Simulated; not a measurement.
With PBE+D3(BJ) in a plane-wave PAW code, SnSe in the orthorhombic phase (Cmcm; Sn on 4c, Se on 4c) relaxes to a = 3.969 Å, b = 11.117 Å, c = 6.217 Å. Against the elements it lies at -0.32 eV/atom, with no fitted shifts.

The Kohn–Sham gap is 0.37 eV (indirect). The screened hybrid HSE06 puts the gap at 0.82 eV. Gap from PBE+D3(BJ) with spin–orbit coupling: 0.36 eV. Electrons at the band edge weigh 0.29, 0.34, 1.4 mₑ (principal values). The hole mass is 0.31, 0.48, 2.1 mₑ (principal values).

Without the LO–TO term the highest mode at Γ lies at 185 cm^-1. Bader charges are Sn +0.83, Se -0.83 e.

This is a known high-temperature phase of the composition, computed here at zero pressure and temperature. Symmetry was held in the PBE+D3(BJ) relaxation. At this level the phase is dynamically unstable (imaginary phonons). The references are the lowest solids computed at this level, not always the standard phases. Scalar-relativistic: spin–orbit coupling is off unless named, which matters more the heavier the elements.

Potentials: the later of the program's two PAW sets.
